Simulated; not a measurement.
MoN in space group P6_3mc (No. 186; Mo on 6c, Mo on 2a, N on 6c, N on 2b), PBEsol (plane waves, PAW), all energies at zero smearing, with the estimated change up to a 700 eV cutoff added, with one set of potentials and settings (totals compare only within such a set). Cell of 16 atoms (8 Mo, 8 N): -42217.482 eV.

| element | reference phase | E (eV/atom) |
|---|---|---|
| Mo | Im-3m, 1 atoms in the cell | -4897.5018 |
| N | Pa-3, 8 atoms in the cell | -378.4910 |

Formation energy per atom, worked out: (-42217.482 − 8×(-4897.5018) − 8×(-378.4910))/16 = -0.596 eV/atom (-58 kJ per mol of atoms), at 0 K, without zero-point energy or fitted corrections.

The first step of the workflow began from a Materials Project structure, measured or hypothetical; the Crystallography Open Database files this formula in space group No. 186, but the cells were not matched. Whether it is the stable phase at ambient conditions was not checked. Symmetry was held in the PBEsol relaxation; its stability against distortions is not shown here. No spin polarisation was allowed. The references are the lowest solids computed at this level, not always the standard phases (solids in place of the gases).

Potentials: the earlier of the program's two PAW sets. The files were generated under PBE; for other functionals the program regenerates the frozen cores, and for LDA and PBEsol the local potential too.
